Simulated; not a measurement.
The start is a generated cell, NiO built in the rocksalt structure type. The cell and all atomic positions are relaxed at zero pressure with PBE (plane waves to 420 eV, PAW, scalar-relativistic). The first steps use a coarse 10×10×10 k-mesh.

Input geometry:
```
NiO
1.0
    0.00000     2.01011     2.01011
    2.01011     0.00000     2.01011
    2.01011     2.01011     0.00000
O Ni
1 1
Direct
  0.00000   0.00000   0.00000
  0.50000   0.50000   0.50000
```
Spin-polarised start, with parallel moments on Ni.

By how much does the energy per atom fall from start to end?

0.11 eV/atom.

How does the volume per atom move from start to end?

+15.3 %, from 8.12 to 9.37 Å³/atom.

Is the relaxed structure metallic? Give its gap.

Zero (metallic).

The space group stays Fm-3m (No. 225) (the run could not lower it); the end is rock salt type, with 2 atoms in the primitive magnetic cell. Final values are on a 19×19×19 k-mesh of the relaxed cell. Spin state reached: ferromagnetic (net 0.90 μB/atom), from parallel starting moments; other spin orders were not run from this start. Real NiO is an antiferromagnetic insulator. No Hubbard U is applied. A magnetic insulating state can be missed without it.

The run could not lose the symmetry of its start.

All atoms sit on sites fixed by symmetry, so only the cell could relax.
